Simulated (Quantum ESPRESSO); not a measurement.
```
CELL_PARAMETERS angstrom
      4.27821     0.00000     0.00000
      0.00000     4.27821     0.00000
      0.00000     0.00000     9.27051
ATOMIC_POSITIONS crystal
  Pb 0.00000 0.50000 0.84274
  Pb 0.50000 0.00000 0.15726
  I  0.50000 0.00000 0.67360
  I  0.00000 0.50000 0.32640
  F  0.00000 0.00000 0.00000
  F  0.50000 0.50000 0.00000
```
The cell was made here from a computed Materials Project entry: strained by -2 % along the unique axis and by +1 % across it, atoms relaxed (PBE without dispersion, pw.x of a modified build of Quantum ESPRESSO, symmetry kept). The parent is PbIF in P4/nmm; whether this form has been observed was not checked. Stability against distortions was not tested. The layers lie 3.2 Å apart; this gap hangs on dispersion, and neither it nor the stacking was checked against the measured crystal.

A lattice sum over point charges, one formal value an element (Pb +2, I -1, F -1), with no Sternheimer factor, costs far less than a self-consistent run. Taken along the main axis of each site's self-consistent tensor, it gives:

```
site             V along that axis, point charges (a.u.)
---------------  ---------------------------------------
Pb (atoms 1, 2)                                   -0.003
I (atoms 3, 4)                                    -0.006
F (atoms 5, 6)                                     0.001
```

Problem. How do the values of a PBE PAW density (pw.x of Quantum ESPRESSO, JTH datasets) with the all-electron reconstruction of Petrilli and co-workers compare?

Solution. 
```tsv
site	Vzz, PAW (a.u.)	PAW over point charges
Pb	0.980	–
I	-1.131	180
F	-0.033	–
```
  Cores are frozen. Against all-electron runs on small test molecules, this scheme's |Vzz| missed by −6 to +4 % (−29 % in KF) on F. Pb, I had no test against all-electron runs. Spin–orbit coupling is left out, a limit on Pb, I.
